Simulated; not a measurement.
Problem. Free-standing sheets of C6H, diamond (111) sheet of 6 bilayers layer and MnN4Si2, MA2Z4 (octahedral core, outer Z over the far inner Z)-type layer are relaxed with the unnamed program at the PBE level (PAW). Aligned at the vacuum level, what band offsets and what type of junction result?

Solution. C6H: VBM -3.53, CBM -0.83 eV; MnN4Si2: VBM -5.90, CBM -5.15 eV. Valence offset 2.37 eV (C6H higher), conduction offset 4.32 eV (MnN4Si2 lower): type III (broken gap).

Natural alignment of Kohn–Sham levels: no interface dipole, strain or quasiparticle shift.

Spin orders computed, not proven ground states: MnN4Si2, MA2Z4 (octahedral core, outer Z over the far inner Z)-type layer antiferromagnetic. All cells were relaxed under the symmetry of their starts (and spin orders); stability against distortions was not tested throughout. Constructed layers (a layer type filled with these elements): C6H, diamond (111) sheet of 6 bilayers layer; MnN4Si2, MA2Z4 (octahedral core, outer Z over the far inner Z)-type layer.

Potentials: the later of the program's two PAW sets.
